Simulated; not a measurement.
Relaxed-ion elastic tensor of Sb in space group I-43m (No. 217; Sb on 8c) in GPa (Voigt order), plane-wave PAW LDA; density 5.68 g/cm³, 35.61 Å³ per atom.

```
17.8  11.5  11.5   0.0   0.0   0.0
11.5  17.8  11.5   0.0   0.0   0.0
11.5  11.5  17.8   0.0   0.0   0.0
 0.0   0.0   0.0  11.1   0.0   0.0
 0.0   0.0   0.0   0.0  11.1   0.0
 0.0   0.0   0.0   0.0   0.0  11.1
```

Problem. Is the crystal mechanically stable?

Solution. Yes: the smallest eigenvalue of C is 6.3 GPa.

Problem. Work out the Voigt, Reuss and Hill averages.

Solution. K_V = 13.6, K_R = 13.6, K_H = 13.6; G_V = 7.9, G_R = 5.6, G_H = 6.7 GPa.

Problem. Give Young's modulus, Poisson's ratio, Pugh's ratio and the universal anisotropy index.

Solution. E = 9KG/(3K + G) = 17.4 GPa; ν = 0.29; K/G = 2.01 (ductile by the Pugh limit of 1.75); A_U = 5G_V/G_R + K_V/K_R − 6 = 2.14.

Problem. Estimate the sound speeds and the Debye temperature.

Solution. v_l = √((K + 4G/3)/ρ) = 1990 m/s, v_t = √(G/ρ) = 1090 m/s, mean 1220 m/s; Θ = (h/k)(3n/4πV)^(1/3) v_m = 110 K.

Problem. Give the Zener ratio and Young's modulus along [100], [110] and [111].

Solution. A = 2C44/(C11 − C12) = 3.50; 1/E = S11 − 2(S11 − S12 − S44/2)Γ with Γ = 0, 1/4, 1/3 gives 8.8, 17.6, 26.2 GPa.

The start of the workflow was typed in or built on a structure type; neither database checked (COD, Materials Project) lists it. It is not the phase usual at ambient conditions (space group No. 166). The cell was relaxed with LDA under the symmetry of its start; its stability against distortions is not shown here. A crystal of weakly bound molecules computed without a dispersion correction: the cell and the soft elastic constants depend strongly on that. Scalar-relativistic: spin–orbit coupling is off unless named, which matters more the heavier the elements.

Potentials: the earlier of the program's two PAW sets. The files were generated under PBE; for other functionals the program regenerates the frozen cores, and for LDA and PBEsol the local potential too.
